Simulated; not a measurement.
CoPtO$_{2}$ in space group R-3m (No. 166; Pt on 3a, Co on 3b, O on 6c) is relaxed with DFT-PBE with PAW potentials. What lattice parameters of the conventional cell result?

a = 2.854 Å, c = 17.901 Å.

Give the free coordinates with the occupied sites.

In one choice of origin and axes:

```
atom  site  symmetry       x       y       z
----  ----  --------  ------  ------  ------
Pt      3a       -3m  0.0000  0.0000  0.0000
Co      3b       -3m  0.0000  0.0000  0.5000
O       6c        3m  0.0000  0.0000  0.1123
```

Is it a metal or does it have a gap at this level?

No gap at this level.

Symmetry was held in the PBE relaxation. The workflow began spin-polarised and lost its moments. No Hubbard U is applied. The compound may be a true metal, but semilocal functionals without U, or a wrong spin order, can also close a gap. Spin–orbit coupling is left out wherever it is not named.

Potentials: the later of the program's two PAW sets.
